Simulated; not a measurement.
**AuCu3-type RaCu₃**

The computed numbers are results of PBEsol, scalar-relativistic (no spin polarisation) in a plane-wave PAW code at 600 eV, Γ-centred 8×8×8 mesh, 0.05 eV Gaussian smearing; PAW files: the program's generated set soft_2.

```
CELL_PARAMETERS angstrom
4.38959 0.00000 0.00000
0.00000 4.38959 0.00000
0.00000 0.00000 4.38959
ATOMIC_POSITIONS crystal
Ra 0.00000 0.00000 0.00000
Cu 0.00000 0.50000 0.50000
Cu 0.50000 0.50000 0.00000
Cu 0.50000 0.00000 0.50000
```

The start was a prototype's sites filled with these elements, not a measured cell.

The cell above was scaled in volume, its shape and atoms being fixed by the lattice's symmetry. Energies are counted from the cell above.

Cell and atoms are those of this level's equilibrium.

```csv
V (Å³/atom),ΔE (meV/atom),P from the stress (GPa)
20.299,4.12,1.67
20.722,0.97,0.78
21.145,0.00,0.00
21.568,0.96,-0.71
21.991,3.66,-1.36
```

Question: Do the energies and the pressures agree? Compare −ΔE/ΔV between neighbouring points (1 meV/Å³ = 0.1602 GPa) with the mean of their pressures.

Answer: 
```json
{"interval (Å³/atom)": "20.30 to 20.72", "−ΔE/ΔV (GPa)": "1.2", "mean P (GPa)": "1.2"}
{"interval (Å³/atom)": "20.72 to 21.15", "−ΔE/ΔV (GPa)": "0.4", "mean P (GPa)": "0.4"}
{"interval (Å³/atom)": "21.15 to 21.57", "−ΔE/ΔV (GPa)": "-0.4", "mean P (GPa)": "-0.4"}
{"interval (Å³/atom)": "21.57 to 21.99", "−ΔE/ΔV (GPa)": "-1.0", "mean P (GPa)": "-1.0"}
```
They differ by 0.04 GPa at most.

Question: What do the two routes give for V0, B0 and B0′?

Answer: A third-order Birch–Murnaghan fit of the energies: V0 = 21.14 Å³/atom, B0 = 37 GPa, B0′ = 4.4. A polynomial of P in ln V, with B = −dP/d ln V at P = 0: V0 = 21.14 Å³/atom, B0 = 37 GPa, B0′ = 4.4.

B0·V0 = 36.8 GPa × 21.14 Å³ = 4.85 eV/atom sets the scale: near the minimum ΔE ≈ ½ B0 V0 x², with x = V/V0 − 1, and a pressure of 0.4 GPa squeezes the volume by about 1 %. At the ends of the curve: x = −4.0 % predicts 3.8 meV/atom and the run gives 4.1; x = +4.0 % predicts 3.9 meV/atom and the run gives 3.7. The curve is steeper than the parabola on the compressed side and flatter on the expanded side: the bulk modulus rises with pressure.

Spin–orbit coupling, which matters for such heavy elements, is left out. The run is a metal.

Timing: 5 of the runs behind this (PBEsol single point; inputs of 4 atoms) took 4 to 12 s of wall time each (median 4.5 s), on 4 threads (processor not recorded). The program was a development build.
